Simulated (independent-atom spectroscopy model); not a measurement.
Model calculation of the angle-resolved photoelectron peak ratio of a uniform film on a substrate, with effective attenuation lengths from TPP-2M inelastic mean free paths (nominal band gaps) corrected for elastic scattering by the single-scattering albedo, Dirac-Hartree-Slater cross sections, magic-angle geometry in the dipole approximation. Angles are from the surface normal. Film Bi₂Se₃ (6.07 g/cm³) on Al₂O₃ (3.95 g/cm³), photon energy 1486.7 eV, peaks Bi 4f7/2 (film) and O 1s (substrate).

Attenuation lengths: 2.36 nm for the film peak in the film, 1.81 nm for the substrate peak in the film and 2.06 nm in the substrate.

Question: The model is R = R∞·[1 − exp(−d/(L_f cos θ))]/exp(−d/(L_s cos θ)), with L_f and L_s the lengths of the film and substrate peaks in the film, and R∞ = 0.8644 the ratio of the two bulk signals. How thick is the film?

```
emission angle (°)  film/substrate ratio
                 0                 0.298
                10                 0.304
                20                 0.322
                30                 0.356
                40                 0.417
                45                 0.463
                50                 0.527
                55                 0.617
```

Answer: d = 0.65 nm. At normal emission 1 − exp(−d/L_f) = 0.241 and exp(−d/L_s) = 0.698, which gives R ≈ 0.298.
